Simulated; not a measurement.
## CaGa2: what symmetry allows forces and stress to be

```yaml
crystal:
  lattice:
    - [4.57898, -0.25433, 0.00000]
    - [-2.50975, 3.83836, 0.00000]
    - [0.00000, 0.00000, 4.28454]
  atoms:
    - { symbol: Ca, position: [0.00000, 0.00000, 0.00000] }
    - { symbol: Ga, position: [0.31665, 0.68335, 0.50000] }
    - { symbol: Ga, position: [0.68335, 0.31665, 0.50000] }
```

Method: DFT PBE, scalar-relativistic, plane waves, PAW.

Plane waves to 420 eV, a k mesh through Γ of 10×10×8 on the computed 3-atom cell and Gaussian smearing (0.10 eV); no spin polarisation.

This distorted cell has space group Cmmm, with 8 operations.

Problem. Without a calculation: in which directions can each atom feel a force?

Solution. A force must be left unchanged by every operation that keeps its atom in place, so it lies in the space that those operations leave fixed. Atoms that the group maps onto each other feel forces of one size.
| atom | site symmetry | operations at the site | equivalent to atom | allowed force (Cartesian) |
| --- | --- | --- | --- | --- |
| Ca1 | mmm | 8 | 1 | none |
| Ga2 | m2m | 4 | 2 | along (0.87, -0.50, 0.00) |
| Ga3 | m2m | 4 | 2 | along (0.87, -0.50, 0.00) |

That leaves 1 independent force component of 9. A relaxation in this cell that keeps the symmetry moves the atoms in these directions alone.

Problem. And the stress tensor?

Solution. It must be invariant under the point group, which leaves 3 independent components: yz, xz vanish. Further linear relations between components hold in this frame.

Problem. Do the computed values obey this?

Solution. Yes. Forces (eV/Å):
```
Ca1  0.000  0.000  0.000
Ga2  1.061 -0.613  0.000
Ga3 -1.061  0.613  0.000
```

Stress (GPa, compression positive, xx yy zz yz xz xy): -1.60 4.99 -1.49 0.00 0.00 5.71. The program imposes the same operations on density, forces and stress, so this confirms the analysis and is no independent test of the calculation.

Run time: the PBE single point behind this (3 atoms in its input) took 24 s (wall time) on one thread (processor not recorded). Command: `dft run input.yaml --threads 1 --pin off --max-ram 1331MiB --backend cpu --events-out ev --progress --plain --runs-dir out`. The program was a development build.
